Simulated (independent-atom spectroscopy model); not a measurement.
Model calculation of the angle-resolved photoelectron peak ratio of a uniform film on a substrate, with effective attenuation lengths from TPP-2M inelastic mean free paths (nominal band gaps) corrected for elastic scattering by the single-scattering albedo, Dirac-Hartree-Slater cross sections, magic-angle geometry in the dipole approximation. Angles are from the surface normal. Film HfO₂ (9 g/cm³) on SrTiO₃ (5.12 g/cm³), photon energy 1486.7 eV, peaks Hf 4d5/2 (film) and Ti 2p3/2 (substrate).

Attenuation lengths: 1.72 nm for the film peak in the film, 1.45 nm for the substrate peak in the film and 1.69 nm in the substrate.

Q: The model is R = R∞·[1 − exp(−d/(L_f cos θ))]/exp(−d/(L_s cos θ)), with L_f and L_s the lengths of the film and substrate peaks in the film, and R∞ = 2.699 the ratio of the two bulk signals. How thick is the film?

```
emission angle (°)  film/substrate ratio
                 0                  1.44
                10                  1.47
                20                  1.56
                30                  1.74
                40                  2.05
                45                  2.30
                50                  2.63
                55                  3.12
```

A: d = 0.69 nm. At normal emission 1 − exp(−d/L_f) = 0.331 and exp(−d/L_s) = 0.621, which gives R ≈ 1.44.
